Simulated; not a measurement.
A starting guess for HgTe:

```
CELL_PARAMETERS angstrom
      0.00000     3.35983     3.35983
      3.35983     0.00000     3.35983
      3.35983     3.35983     0.00000
ATOMIC_POSITIONS crystal
  Te 0.75000 0.75000 0.75000
  Hg 0.00000 0.00000 0.00000
```

What pressure does the unnamed program at the PBEsol level (PAW) find here?

-3.1 GPa.

Cell and atoms are relaxed under the start's symmetry. What changes?

The volume shrinks by 8.9 % and the energy changes by -36 meV/atom; space group F-43m. Structure at the end of this first relaxation, on a coarse k-mesh:
```
CELL_PARAMETERS angstrom
      0.00000     3.25668     3.25668
      3.25668     0.00000     3.25668
      3.25668     3.25668     0.00000
ATOMIC_POSITIONS crystal
  Te 0.75000 0.75000 0.75000
  Hg 0.00000 0.00000 0.00000
```

The PBEsol (later HSE06) relaxation kept the symmetry of its start. Scalar-relativistic: spin–orbit coupling is off unless named, which matters more the heavier the elements.

Potentials: the later of the program's two PAW sets.
